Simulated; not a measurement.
The relaxed structure here is a generated cell of Te2Mo: the first start was made by placing the elements on the sites of a structure type, and the end was not matched to a known phase here, so it may be hypothetical. Known forms of Te2Mo include space group No. 194.

A relaxed structure of Te$_{2}$Mo. The numbers are results of PBE (plane waves to 420 eV, PAW, scalar-relativistic), not measurements.

```
CELL_PARAMETERS angstrom
      5.24982     0.00000     0.00000
     -2.62491     4.54648     0.00000
      0.00000     0.00000     8.50149
ATOMIC_POSITIONS crystal
  Mo 0.50000 0.00000 0.00000
  Mo 0.50000 0.50000 0.33333
  Mo 0.00000 0.50000 0.66667
  Te 0.17267 0.34533 0.00000
  Te 0.82733 0.17267 0.33333
  Te 0.65467 0.82733 0.66667
  Te 0.82733 0.65467 0.00000
  Te 0.17267 0.82733 0.33333
  Te 0.34533 0.17267 0.66667
```

Q: Find the space group and the Wyckoff positions (tolerance 0.01 Å).

A: Space group P6₂22 (No. 180); a = b = 5.250 Å, c = 8.501 Å, α = β = 90.00°, γ = 120.00°

```
atom  site  symmetry       x       y       z
----  ----  --------  ------  ------  ------
Mo      3c       222  0.5000  0.0000  0.0000
Te      6i       ..2  0.1727  0.3453  0.0000
```

This is the AFLOW prototype AB2_hP9_180_d_j (C40, as in CrSi2).

Q: Give the shortest distances between elements (the closest pairs, up to four, under 3.6 Å).

A: Mo–Te 2.98 Å; Te–Te 2.98 Å.

The volume per atom comes out as 22.55 Å³, the density comes out as 8.62 g/cm³ and the band gap is zero (metallic). The density of states at the Fermi level is about 1.1 states/eV/atom (0.05 eV Fermi–Dirac broadening, 10×10×6 k-mesh).

Each Te has two Te neighbours at 2.98 Å, so the Te atoms do not form separate pairs. No spin polarisation in the result. A magnetic state may lie lower.

The run could not lose the symmetry of its start: the end is stationary, and may be a saddle point rather than a minimum.
